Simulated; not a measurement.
TaS2 (CdI2 type)

```xyz
3
Lattice="3.3288 0.0000 0.0000 -1.6644 2.8828 0.0000 0.0000 0.0000 5.7855" Properties=species:S:1:pos:R:3 pbc="T T T"
Ta     0.0000     0.0000     0.0000
S      0.0000     1.9219     1.5448
S      1.6644     0.9609     4.2407
```

In each cell atom 3 (S, nearest neighbour Ta at 2.466 Å; its periodic images, 3.3 Å or more away, move with it) moves by s·(-0.675, -0.390, 0.626) (towards the nearest neighbour), the rest being held.

Level of theory: PBE-D3(BJ) (plane waves to 420 eV, PAW, scalar-relativistic). k mesh 13×13×7 (Γ-centred), Fermi-Dirac smearing 0.05 eV. With partly filled bands, energies and forces of such displacements shift with the k mesh and the smearing. F∥ is the force on the atom along that direction. Spin-orbit coupling is left out, though Ta is heavy. TaS2 is run without spin polarisation. TaS2 was relaxed with its symmetry unable to fall.

| s (Å) | F∥ (eV/Å) |
|---|---|
| -0.250 | 1.653 |
| -0.200 | 1.416 |
| -0.150 | 1.139 |
| -0.100 | 0.816 |
| -0.050 | 0.439 |
| 0.000 | -0.003 |
| 0.050 | -0.523 |
| 0.100 | -1.139 |
| 0.150 | -1.871 |
| 0.200 | -2.739 |
| 0.250 | -3.766 |

What is the force constant k = d²E/ds² of this move at s = 0?

9.56 eV/Å². The forces along the line at the two nearest points give (0.439 − (-0.523)) / (2·0.050) = 9.62 eV/Å²; the next pair corrects for the finite step.

(A displaced cell: forces are minus the slopes of the energy, force constants its curvatures, and phonons follow from these.)
